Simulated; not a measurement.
MnTl₂SnTe₄:
```yaml
crystal:
  lattice:
    - [-4.32000, 4.32000, 3.58298]
    - [4.32000, -4.32000, 3.58298]
    - [4.32000, 4.32000, -3.58298]
  atoms:
    - { symbol: Mn, position: [0.50000, 0.50000, 0.00000] }
    - { symbol: Tl, position: [0.00000, 0.50000, 0.50000] }
    - { symbol: Tl, position: [0.50000, 0.00000, 0.50000] }
    - { symbol: Sn, position: [0.00000, 0.00000, 0.00000] }
    - { symbol: Te, position: [0.57647, 0.92433, 0.00000] }
    - { symbol: Te, position: [0.07567, 0.07567, 0.65214] }
    - { symbol: Te, position: [0.92433, 0.57647, 0.00000] }
    - { symbol: Te, position: [0.42353, 0.42353, 0.34786] }
```

Relaxed with r²SCAN+D4. The run started spin-polarised and ended ferromagnetic.

Q: Which orbitals make up the states near the band edges in r²SCAN+D4 in a plane-wave PAW code?

A: Top 1 eV of the valence band: Te 5p 81 %, Mn 3d 7 %, Tl 6s 5 %. Bottom 1 eV of the conduction band: Te 5p 42 %, Sn 5s 19 %, Tl 6p 19 %, Mn 3d 8 %. Projections are on Löwdin-orthogonalised atomic valence shells; empty p or d shells of many metals are not among them.

Q: Tabulate the density of states.

A: States/eV per cell of 8 atoms, in 0.25 eV bins, energy from the valence-band maximum.

| E (eV) | total | Te 5p | Mn 3d | Tl 6p |
|---|---|---|---|---|
| -7.87 | 0.00 | 0.00 | 0.00 | 0.00 |
| -7.62 | 0.00 | 0.00 | 0.00 | 0.00 |
| -7.37 | 0.00 | 0.00 | 0.00 | 0.00 |
| -7.12 | 0.41 | 0.11 | 0.01 | 0.00 |
| -6.87 | 6.42 | 1.88 | 0.08 | 0.12 |
| -6.62 | 1.47 | 0.41 | 0.01 | 0.03 |
| -6.37 | 0.97 | 0.21 | 0.01 | 0.04 |
| -6.12 | 1.95 | 0.37 | 0.01 | 0.09 |
| -5.87 | 2.92 | 0.51 | 0.02 | 0.20 |
| -5.62 | 3.01 | 0.52 | 0.03 | 0.22 |
| -5.37 | 2.48 | 0.46 | 0.02 | 0.18 |
| -5.12 | 2.06 | 0.46 | 0.01 | 0.12 |
| -4.87 | 2.08 | 0.48 | 0.01 | 0.05 |
| -4.62 | 0.24 | 0.03 | 0.00 | 0.01 |
| -4.37 | 0.09 | 0.04 | 0.02 | 0.00 |
| -4.12 | 2.65 | 1.25 | 0.56 | 0.09 |
| -3.87 | 3.60 | 1.95 | 0.50 | 0.19 |
| -3.62 | 9.44 | 3.58 | 4.10 | 0.42 |
| -3.37 | 11.56 | 2.76 | 7.18 | 0.33 |
| -3.12 | 7.80 | 2.89 | 3.07 | 0.34 |
| -2.87 | 6.39 | 3.16 | 1.13 | 0.36 |
| -2.62 | 6.37 | 3.81 | 0.41 | 0.43 |
| -2.37 | 4.88 | 3.06 | 0.38 | 0.39 |
| -2.12 | 5.17 | 3.41 | 0.52 | 0.58 |
| -1.87 | 5.61 | 4.09 | 0.31 | 0.66 |
| -1.62 | 7.77 | 5.95 | 0.41 | 0.64 |
| -1.37 | 7.50 | 5.95 | 0.45 | 0.43 |
| -1.12 | 10.34 | 8.31 | 0.65 | 0.50 |
| -0.87 | 7.88 | 6.46 | 0.45 | 0.26 |
| -0.62 | 6.28 | 5.02 | 0.52 | 0.20 |
| -0.37 | 4.11 | 3.32 | 0.38 | 0.07 |
| -0.12 | 0.56 | 0.43 | 0.04 | 0.01 |
| 0.13 | 0.00 | 0.00 | 0.00 | 0.00 |
| 0.38 | 0.00 | 0.00 | 0.00 | 0.00 |
| 0.63 | 0.00 | 0.00 | 0.00 | 0.00 |
| 0.88 | 0.54 | 0.18 | 0.05 | 0.15 |
| 1.13 | 3.12 | 1.38 | 0.24 | 0.50 |
| 1.38 | 4.03 | 1.88 | 0.35 | 0.55 |
| 1.63 | 1.62 | 0.52 | 0.15 | 0.54 |
| 1.88 | 2.22 | 0.39 | 0.55 | 0.81 |
| 2.13 | 6.32 | 0.50 | 3.07 | 1.56 |
| 2.38 | 7.87 | 0.86 | 4.30 | 1.33 |
| 2.63 | 8.04 | 1.01 | 3.83 | 1.65 |
| 2.88 | 7.22 | 1.07 | 2.12 | 2.16 |
| 3.13 | 5.92 | 0.86 | 0.91 | 2.15 |
| 3.38 | 5.78 | 0.95 | 0.35 | 2.20 |
| 3.63 | 7.19 | 1.26 | 0.44 | 2.83 |
| 3.88 | 6.33 | 1.24 | 0.29 | 2.42 |
| 4.13 | 5.93 | 1.28 | 0.24 | 2.12 |
| 4.38 | 7.14 | 1.53 | 0.27 | 2.53 |
| 4.63 | 6.09 | 1.33 | 0.17 | 2.11 |
| 4.88 | 5.73 | 1.29 | 0.10 | 1.90 |
| 5.13 | 5.45 | 1.19 | 0.05 | 1.88 |
| 5.38 | 4.47 | 0.83 | 0.04 | 1.30 |
| 5.63 | 4.89 | 0.78 | 0.07 | 0.98 |

Space group I-42m. The first step of the workflow began from a Materials Project structure, measured or hypothetical; the Crystallography Open Database files this formula in space group No. 121, but the cells were not matched. Its standing as an ambient phase is unchecked. Symmetry was held in the r²SCAN+D4 relaxation; its stability against distortions is not shown here. Spin order of the final state: ferromagnetic, the only order run, not a proven ground state. The cell computed holds one magnetic atom, so no antiferromagnetic order was within reach. Other orbital occupations within this spin state were not tried. No Hubbard U is applied. Scalar-relativistic: spin–orbit coupling is off unless named, which matters more the heavier the elements.

Potentials: the later of the program's two PAW sets.
